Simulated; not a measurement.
Input for the program (plane-wave DFT, PAW):

```yaml
crystal:
  lattice:
    - [3.0929142858, 0.0, 0.0]
    - [0.0, 3.0929142858, 0.0]
    - [0.0, 0.0, 3.7595637665]
  atoms:
    - { symbol: Cd, position: [0.0, 0.0, 0.0] }
    - { symbol: Pd, position: [0.5, 0.5, 0.5] }
basis:
  ecutwfc: 420
kpoints:
  mp_grid: { grid: [14, 14, 12] }
hamiltonian:
  xc: pbe
scf:
  occupations: { method: gaussian, width: 0.1 }
output:
  forces: true
  stress: true
  eigenvalues: true
relax:
  adjacent_minimum: "off"
  f_tol: 0.01
  max_steps: 30
  cell: { stress_tol: 0.1, fix: [volume] }
```

Command:
```bash
dft run input.yaml --threads 1 --pin off --max-ram 2560MiB --backend cpu --events-out ev --progress --plain --runs-dir out
```

All numbers below come from an electronic-structure code, DFT PBE, scalar-relativistic, plane waves, PAW.

From the run's log, abridged (final results; tables in files aren't shown):

```
SCF 2 converged in 6 iterations: F = -15228.124808 eV  dr2 = 3.58e-12
SCF converged after 6 iterations
Free energy (F): -15228.124808 eV
Harris-Foulkes:  -15228.124808 eV  (|F-HF|=5.46e-12)
Internal energy: -15228.122073 eV  (E = F + TS)
E sigma→0 (E₀):  -15228.123441 eV
Entropy (-TS):   -0.002735 eV (-1.368 meV/atom)
Fermi energy:    16.755976 eV
--- Per-component energies (eV) ---
  E_band       = -535.109261
  E_kinetic    = 1018.968361
  E_local      = -4657.631329  (includes V_loc(G=0)·N_el)
  E_nonlocal   = 250.325838
  E_hartree    = 2077.929893
  E_xc         = -345.696392
  E_vxc        = -433.641301  (∫ρ·V_xc dr)
  E_paw        = -7833.198670  (= ΣΔE_a)
  E_vpaw       = -868.990744  (= ΣTr[D̂ρ^β])
  E_aug_tail   = 0.000230  (compensation charges beyond the density's cutoff)
  E_ewald      = -5738.820003
  E_smearing   = -0.002735  (= −TS)
--- Forces (eV/Å), atoms counted from 1 ---
  atom   1  Cd     0.00000000     0.00000000     0.00000000
  atom   2  Pd     0.00000000     0.00000000     0.00000000
--- Stress (GPa, compression-positive) ---
       -3.062580       0.000000       0.000000
        0.000000      -3.062580       0.000000
        0.000000       0.000000      -3.113068
  P = ⅓ Tr σ = -3.0794 GPa (-30.794 kbar)
--- Band table (eV; the first three rows and the last of 252) ---
  k-point 0: bands = ["-85.7270", "-67.3452", "-46.7832", "-46.7832", "-46.7539", "-33.1185", "-33.0516", "-33.0516", "7.5828", "7.7761", "8.4886", "8.4886", "8.6600", "8.6888", "13.4709", "13.7836", "15.0794", "15.0794", "15.3574", "19.5985", "24.6851", "24.6851", "25.0348"]
  k-point 1: bands = ["-85.7270", "-67.3452", "-46.7832", "-46.7832", "-46.7540", "-33.1189", "-33.0516", "-33.0516", "7.5891", "7.7919", "8.4900", "8.4900", "8.6909", "8.7509", "13.4586", "13.7650", "15.0397", "15.0397", "15.3524", "19.0536", "24.8441", "24.8441", "25.7211"]
  k-point 2: bands = ["-85.7270", "-67.3452", "-46.7831", "-46.7831", "-46.7542", "-33.1200", "-33.0516", "-33.0516", "7.6063", "7.8352", "8.4939", "8.4939", "8.6967", "9.0219", "13.4249", "13.6974", "14.9340", "14.9340", "15.3387", "17.9061", "25.3063", "25.3063", "27.3002"]
  k-point 251: bands = ["-85.7247", "-67.3382", "-46.8033", "-46.8033", "-46.7517", "-33.1136", "-33.1055", "-33.1055", "7.7796", "8.0425", "8.0425", "8.7901", "9.0658", "12.8005", "13.0363", "13.0363", "15.1731", "15.9153", "20.2191", "22.0233", "22.0233", "22.0866", "22.0866"]
--- Relaxed structure (1 steps of the walk, 1 accepted, 1 SCFs on fresh bases) ---
  F+E_penalty+E_count = -15228.12480823 eV   max|allowed force component| = 2.793e-28 eV/Å   (the final SCF, on the basis selected at the relaxed cell)
  cell:  # Å, volume = 35.9644 Å³
    - [3.0929142858, 0.0, 0.0]
    - [0.0, 3.0929142858, 0.0]
    - [0.0, 0.0, 3.7595637665]
  atoms:
    - { symbol: Cd, position: [0.0, 0.0, 0.0] }
    - { symbol: Pd, position: [0.49999999, 0.49999999, 0.50000000] }
```

The relaxation met its thresholds.

Time: 19 s on 1 thread of Arm Neoverse V2 (shared host), peak memory 0.45 GiB.